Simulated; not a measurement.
## Understanding zincblende-structured RaSe from first principles

The computed numbers are results of PBE, scalar-relativistic (no spin polarisation) in a plane-wave PAW code at 600 eV, Γ-centred 8×8×8 mesh, 0.05 eV Gaussian smearing. The datasets are the program's generated set soft_2.

This is a trial structure: the heavier alkaline earths' oxides and chalcogenides take the rock-salt structure.

The relaxed structure (symmetry read at 0.01 Å). Symmetry: F-43m, No. 216, cubic system. Conventional cell: a = 7.529 Å, b = 7.529 Å, c = 7.529 Å, α = 90.00°, β = 90.00°, γ = 90.00°. Ra (site symmetry -43m) is surrounded by 4 Se at 3.26 Å. Se (site symmetry -43m) is surrounded by 4 Ra at 3.26 Å. (Neighbours are counted to 15 % beyond the shortest distance.)

Results at this level of theory:

| Quantity | Value |
| --- | --- |
| Volume | 53.35 Å³/atom |
| Band gap | 1.98 eV |
| Smallest direct gap | 2.60 eV |
| Bader charges | Ra 1.42; Se -1.42 e |
| Formation energy from the elements (0 K, uncorrected) | -1.70 eV/atom |
| Bulk modulus (Birch–Murnaghan) | 22 GPa |
| Pressure derivative B0′ | 4.2 |
| Shear modulus (Hill) | 3.1 GPa |
| Young's modulus | 8.9 GPa |
| Poisson's ratio | 0.43 |
| Elastically stable | barely (least eigenvalue 2.7 GPa), so the shear moduli are uncertain |

Formal charges Ra²⁺, Se²⁻ balance and leave closed shells on every ion, so a band insulator is expected, and the gap is 1.98 eV.

It is indirect: 1.98 eV, against 2.60 eV for the smallest direct gap. Within 0.6 eV of the edges the projected states are 97 % Se 4p at the top of the valence band and 81 % Ra 7s at the bottom of the conduction band. Crossing the gap moves an electron from the anion's filled p shell to the metal's empty orbitals, as in polar semiconductors.

Bader charges against formal ones: Ra +1.42 (+2), Se −1.42 (−2). The cations give up 71 % of the formal charge; Bader charges stay under formal ones because the anions' density reaches into the cations' basins.

Question: How stiff is it, in energy terms?

Answer: B0·V0 = 21.8 GPa × 53.34 Å³ = 7.24 eV/atom sets the scale: near the minimum ΔE ≈ ½ B0 V0 x², with x = V/V0 − 1, and a pressure of 0.22 GPa squeezes the volume by about 1 %. At the ends of the curve: x = −5.5 % predicts 10.9 meV/atom and the run gives 12.0; x = +10.0 % predicts 36.3 meV/atom and the run gives 30.8. Compression costs more and expansion less than the parabola says, since the crystal stiffens as it shrinks; B0′ measures that.

Question: Which Debye temperature follows from the elastic moduli?

Answer: K = 22 GPa and G = 3.1 GPa (Hill). With a density of 4.746 g/cm³ (mean mass 152.5 u, 53.35 Å³/atom), K = 21.74 and G = 3.10 GPa from the unrounded constants, v_l = √((K + 4G/3)/ρ) = 2330 m/s and v_t = √(G/ρ) = 810 m/s. The mean [(1/v_l³ + 2/v_t³)/3]^(−1/3) is 920 m/s, and θ_D = (ħ/k_B)(6π²/V)^(1/3) v_m ≈ 73 K, with V the volume an atom.

Kohn–Sham gaps of semilocal functionals lie under measured ones, often by a third or more. Scalar-relativistic only: spin–orbit splittings of the heavy atoms' levels are missing.

Wall-clock times with 2 atoms in the input, where recorded: PBE single point (8 runs), 3.3 to 23 s each; PBE elastic-constant run, 64 s. They ran on 2 threads of Arm Neoverse V2. Launch command: `dft run input.yaml --threads 2 --pin off --max-ram 3072MiB --backend cpu --events-out ev --progress --plain --runs-dir out`. This isn't a like-for-like benchmark. The hosts were shared, and the program was a development build.
